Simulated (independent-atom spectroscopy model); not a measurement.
# X-ray reflectivity of CuO / GaAs

Simulated: specular X-ray reflectivity by Parratt recursion with Névot-Croce roughness and Henke factors; no beam divergence or background; θ is the grazing angle of incidence, not 2θ. Photon energy 6930.3 eV; layers from the top.

```tsv
layer	density (g/cm³)	thickness (nm)	roughness of its top (nm)
CuO	5.57	11.4	0.6
GaAs	5.32	substrate	0.51
```

```tsv
θ (°)	log₁₀ R
0.1	-0.01
0.15	-0.01
0.2	-0.01
0.25	-0.02
0.3	-0.03
0.35	-0.07
0.4	-0.55
0.45	-0.99
0.5	-1.40
0.55	-1.74
0.6	-1.96
0.65	-2.08
0.7	-2.19
0.75	-2.31
0.8	-2.47
0.85	-2.66
0.9	-2.85
0.95	-3.02
1	-3.12
1.05	-3.19
1.1	-3.24
1.15	-3.31
1.2	-3.42
1.25	-3.55
1.3	-3.71
1.35	-3.87
1.4	-3.98
1.45	-4.05
1.5	-4.08
1.55	-4.12
1.6	-4.19
1.65	-4.29
1.7	-4.43
1.75	-4.59
1.8	-4.74
1.85	-4.83
1.9	-4.87
1.95	-4.89
2	-4.93
2.05	-5.00
```

The reflectivity stays below one half from 0.4° on. Away from its ends the grid shows no minima deeper than 0.02 in log₁₀ R, and log₁₀ R is -5.0 at 2.05°.
